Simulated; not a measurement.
Given:

ZrSiS (space group P4/nmm)

```
CELL_PARAMETERS angstrom
      6.99684     0.00000     0.00000
      0.00000     3.49842     0.00000
      0.00000     0.00000     7.97355
ATOMIC_POSITIONS crystal
  Zr 0.00000 0.50000 0.72859
  Zr 0.50000 0.50000 0.72859
  Zr 0.25000 0.00000 0.27141
  Zr 0.75000 0.00000 0.27141
  Si 0.00000 0.00000 0.00000
  Si 0.50000 0.00000 0.00000
  Si 0.25000 0.50000 0.00000
  Si 0.75000 0.50000 0.00000
  S  0.25000 0.00000 0.62029
  S  0.75000 0.00000 0.62029
  S  0.00000 0.50000 0.37971
  S  0.50000 0.50000 0.37971
```

The atoms are displaced by Q × the pattern below (from a DFPT mode at X = (0.5, 0.0, 0.0), largest move 1; Q in Å), at fixed cell. It is one choice among 2 degenerate patterns. (q is in reciprocal vectors of the primitive cell; the cell shown is doubled to hold the pattern.)

| atom | x | y | z |
|---|---|---|---|
| Zr1 | 0.000 | -0.011 | 0.000 |
| Zr2 | 0.000 | 0.011 | 0.000 |
| Zr3 | 0.000 | -0.037 | 0.000 |
| Zr4 | 0.000 | 0.037 | 0.000 |
| Si5 | 0.000 | 0.059 | 0.000 |
| Si6 | 0.000 | -0.059 | 0.000 |
| Si7 | 0.000 | 0.199 | 0.000 |
| Si8 | 0.000 | -0.199 | 0.000 |
| S9 | 0.000 | 1.000 | 0.000 |
| S10 | 0.000 | -1.000 | 0.000 |
| S11 | 0.000 | 0.296 | 0.000 |
| S12 | 0.000 | -0.296 | 0.000 |

The numbers are results of LDA (plane waves to 420 eV, PAW, scalar-relativistic), not measurements. k mesh 7×13×6 (Γ-centred), Fermi-Dirac smearing 0.05 eV. Energies are smeared free energies. With partly filled bands, energies and forces of such displacements shift with the k mesh and the smearing. The PAW data are the program's earlier set. ZrSiS is run without spin polarisation. ZrSiS was relaxed with its symmetry unable to fall. ΔE is measured from the undisplaced structure.

The scan covers Q from -0.280 to 0.280 Å in 13 points.

Is this a single well or a double well?

A single well with its minimum at or next to zero displacement.

Which space group does the distorted structure have?

Pc (No. 7), lowered from P4/nmm.

What is the energy change at Q = 0.280 Å?

855 meV/cell.

What harmonic wavenumber does the curvature at Q = 0 give?

286 cm⁻¹.

(A displaced cell: forces are minus the slopes of the energy, force constants its curvatures, and phonons follow from these.)
